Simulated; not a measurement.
Exchange couplings of MnCo (Pm-3m)

```
CELL_PARAMETERS angstrom
2.85360 0.00000 0.00000
0.00000 2.85360 0.00000
0.00000 0.00000 2.85360
ATOMIC_POSITIONS crystal
Mn 0.00000 0.00000 0.00000
Co 0.50000 0.50000 0.50000
```

The source of the geometry is a structure from the Materials Project; atoms and cell stay fixed.

Settings: PBE, 12×12×12 k mesh, Fermi–Dirac smearing of 0.1 eV. AE-PAW is all-electron PAW on datasets made for the crystal. Site moments are integrated in spheres about the atoms. Start moments (μB): Mn1 2.8, Co2 1.3.

Site moments (μB): Mn1 2.76, Co2 1.26. Cell moment 4.02 μB.

Couplings come from the force theorem (directions of the magnetic atoms constrained, all else relaxed) on a 12×12×12 mesh, with E = −Σ J e_i·e_j over ordered pairs of unit vectors, so positive J favours parallel moments.

```
            pair  count  J AE-PAW (meV)  J, frozen-core files (meV)
Mn1–Co at 2.47 Å      8          +14.38                      +13.99
Co2–Mn at 2.47 Å      8          +14.38                      +13.99
Mn1–Mn at 2.85 Å      6           -7.53                       -7.74
Co2–Co at 2.85 Å      6           +4.07                       +4.23
Mn1–Mn at 4.04 Å     12           +0.84                       +0.82
Co2–Co at 4.04 Å     12           +0.02                       -0.01
Mn1–Co at 4.73 Å     24           -0.83                       -0.86
Co2–Mn at 4.73 Å     24           -0.83                       -0.86
```

Question: What ordering temperature follows for classical moments?

Answer: 935 K in mean field, and 726 K by Tyablikov's decoupling, from all shells, not only those listed. Mean field overestimates it as a rule, and the couplings show only that this order is stable against small turns, not that no other order lies lower.

Question: What spin-wave stiffness do they give?

Answer: D = 383, 383 and 383 meV Å² along x, y and z; on one mesh this is a rough figure.

The couplings come from one mesh, and their convergence in k wasn't tested.

The runs typed with the search for lower states off end where their start leads. The program couldn't verify every level among the many empty bands that the force theorem sums over. None of this fixes the real material's magnetic order: only patterns that fit the cell were computed, without spin fluctuations and on one mesh and smearing, with a functional that can overstate moments.

Cost: of two timed runs behind this (inputs of 2 atoms), the shorter needed 2 min of wall time and the longer 3 min, on 2 threads of Arm Neoverse V1. Launch command: `dft run input.yaml --threads 2 --pin off --max-ram 5120MiB --backend cpu --events-out ev --progress --plain --runs-dir out`. The hosts were shared, and the program was a development build.
